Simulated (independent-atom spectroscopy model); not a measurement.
**MgCr₃Fe₂O₈: electron backscattering and penetration**

Material: MgCr₃Fe₂O₈, density 4.471 g/cm³ (from a DFT-relaxed cell). Monte Carlo simulation with 6000 electron tracks, free-atom Dirac elastic cross sections and the Joy-Luo stopping power; no straggling, secondaries or channelling.

Beam tilt 30° from the normal.

| beam (keV) | backscatter coefficient | mean exit energy / beam energy | depth holding 99 % of tracks (nm) | median deposition depth (nm) | radius holding 90 % of exits (nm) |
| --- | --- | --- | --- | --- | --- |
| 3 | 0.26 | 0.67 | 84 | 27 | 49 |
| 5 | 0.26 | 0.65 | 190 | 60 | 120 |
| 15 | 0.25 | 0.66 | 1200 | 380 | 750 |

Run: 0.68 s of CPU time on 1 thread of Intel(R) Xeon(R) Processor @ 2.60GHz (shared host), peak memory 0.87 GiB.
